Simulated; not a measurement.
hypothetical Cu (diamond)

```xyz
2
Lattice="0.0000 2.6154 2.6154 2.6154 0.0000 2.6154 2.6154 2.6154 0.0000" Properties=species:S:1:pos:R:3 pbc="T T T"
Cu     1.3077     1.3077     1.3077
Cu     0.0000     0.0000     0.0000
```

The cubic crystal is stretched along [111] and shrunk across it; the ratio is the stretch along the axis over the stretch across it, 1 for the crystal above. The volume and the fractional atomic positions are held. The atoms could lower the energy by moving, so these are clamped-ion values.

These are PBEsol (plane waves to 420 eV, PAW, scalar-relativistic) values and carry that method's errors. Energies are extrapolated to zero smearing. Stress and pressure are positive under compression. Left out: 8 of 17 points, with atoms too close for the PAW data. Meshes differ from point to point; differences under 0.01 eV/atom mean nothing. k meshes: 15×15×15, 16×16×16. σ∥ − σ⊥ is the stress along the axis minus that across it. Cu is run without spin polarisation. Cu was placed on the diamond prototype; in this space group it isn't among the measured cells at hand, so it is a hypothetical phase, unless it forms under other conditions; the measured ambient cells at hand have space group No. 225. Cu was relaxed with its symmetry unable to fall. ΔE is measured from the cubic cell at ratio 1.

Problem. Predict the ΔE (eV/atom) and σ∥ − σ⊥ (GPa) at ratio = 0.840, 0.897, 0.954, 1.069, 1.126.

Solution. 
| ratio | ΔE (eV/atom) | σ∥ − σ⊥ (GPa) |
|---|---|---|
| 0.840 | 0.14 | 26.1 |
| 0.897 | 0.04 | 12.6 |
| 0.954 | 0.01 | 4.3 |
| 1.069 | 0.01 | -4.1 |
| 1.126 | 0.03 | -6.2 |

(Under strain, the slope of the energy per volume gives the stress and its curvature an elastic modulus.)
